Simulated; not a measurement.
The relaxed structure here is a generated cell of MoS2: the first start was made by placing the elements on the sites of a structure type, and the end was not matched to a known phase here, so it may be hypothetical. Known forms of MoS2 include space group No. 160, 194.

A relaxed structure of MoS$_{2}$. Method: r2SCAN (plane waves to 500 eV, PAW, scalar-relativistic).

```xyz
3
Lattice="0.0000 2.9842 2.9842 2.9842 0.0000 2.9842 2.9842 2.9842 0.0000" Properties=species:S:1:pos:R:3 pbc="T T T"
Mo     0.0000     0.0000     0.0000
S      1.4921     1.4921     1.4921
S      4.4763     4.4763     4.4763
```

Q: Determine the symmetry and give the standard cell with its independent sites.

A: Space group Fm-3m (No. 225); a = b = c = 5.968 Å, α = β = γ = 90.00°

```csv
atom,site,symmetry,x,y,z
Mo,4a,m-3m,0.0000,0.0000,0.0000
S,8c,-43m,0.2500,0.2500,0.2500
```

This is the fluorite type.

Q: Give the shortest distances between elements (the closest pairs, up to four, under 3.6 Å).

A: Mo–S 2.58 Å; S–S 2.98 Å.

Volume per atom: 17.72 Å³
Density: 5.00 g/cm³
Band gap: no gap (metallic)
Density of states at the Fermi level: about 0.22 states/eV/atom (0.05 eV Fermi–Dirac broadening, 14×14×14 k-mesh)
Magnetic moment: net 0.65 μB/atom, ferromagnetic

Spin state reached: ferromagnetic (net 0.65 μB/atom); other spin orders were not run from this start.

The run could not lose the symmetry of its start, so the end can be a saddle point.

All atoms sit on sites fixed by symmetry, so only the cell could relax.
